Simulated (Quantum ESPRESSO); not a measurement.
Field gradients of Cs₂ZrF₆ from a PBE PAW density (pw.x of a modified build of Quantum ESPRESSO, JTH datasets) with the all-electron reconstruction of Petrilli and co-workers. The input of pw.x:

```
&CONTROL
  calculation = 'scf'
  prefix = 'x'
  pseudo_dir = './pseudo'
  outdir = './out'
  tprnfor = .true.
/
&SYSTEM
  ibrav = 0
  nat = 9
  ntyp = 3
  ecutwfc = 45
  ecutrho = 180
  occupations = 'fixed'
  nbnd = 40
/
&ELECTRONS
  conv_thr = 1e-11
/
ATOMIC_SPECIES
Cs 132.905 Cs.GGA_PBE-JTH.UPF
Zr 91.224 Zr.GGA_PBE-JTH.UPF
F 18.998 F.GGA_PBE-JTH.UPF
CELL_PARAMETERS angstrom
    6.324268421472     0.000000000000     0.000000000000
   -3.162134210736     5.476977113346     0.000000000000
    0.000000000000     0.000000000000     5.059832400000
ATOMIC_POSITIONS crystal
Cs     0.666667000000     0.333333000000     0.303373675400
Cs     0.333333666667     0.666666333333     0.696626324600
Zr     0.000000333333    -0.000000333333     0.000000000000
F      0.846016669333     0.153983330667     0.778779366900
F      0.153983997333     0.846016002667     0.221220633100
F      0.846016669333     0.692032338667     0.778779366900
F      0.153983997333     0.307966994667     0.221220633100
F      0.307967661333     0.153983330667     0.778779366900
F      0.692033005333     0.846016002667     0.221220633100
K_POINTS automatic
4 4 5 0 0 0
```
The cell was made here from a computed Materials Project entry: strained by +2 % along the unique axis and by -1 % across it, atoms relaxed (PBE without dispersion, pw.x of Quantum ESPRESSO, symmetry kept). The parent is Cs2ZrF6 in P-3m1; whether this form has been observed was not checked. Stability against distortions was not tested. The run has no spin polarisation.

Vzz is the sum of three terms, each taken along its main axis: the smooth valence density, the ions (nucleus and frozen core) with the augmentation charges of all other spheres, and the all-electron minus smooth density in the atom's own sphere. The split hangs on the datasets.  Cores are frozen. Against all-electron runs on small test molecules, this scheme's |Vzz| missed by −6 to +4 % (−29 % in KF) on F. Cs, Zr had no test against all-electron runs. Spin–orbit coupling is left out, a limit on Cs.

```
site                        smooth valence density  ions and other spheres  own sphere  Vzz (a.u.)
--------------------------  ----------------------  ----------------------  ----------  ----------
Cs (atoms 1, 2)                              0.040                  -0.040           …           …
Zr (atom 3)                                  0.033                  -0.033           …           …
F (atoms 4, 5, 6, 7, 8, 9)                  -0.372                   0.427           …           …
```

Problem. What belongs in the gaps?

Solution. 
- Cs (atoms 1, 2), own sphere: -0.082
- Cs (atoms 1, 2), Vzz (a.u.): -0.083
- Zr (atom 3), own sphere: 0.366
- Zr (atom 3), Vzz (a.u.): 0.366
- F (atoms 4, 5, 6, 7, 8, 9), own sphere: 0.166
- F (atoms 4, 5, 6, 7, 8, 9), Vzz (a.u.): 0.221
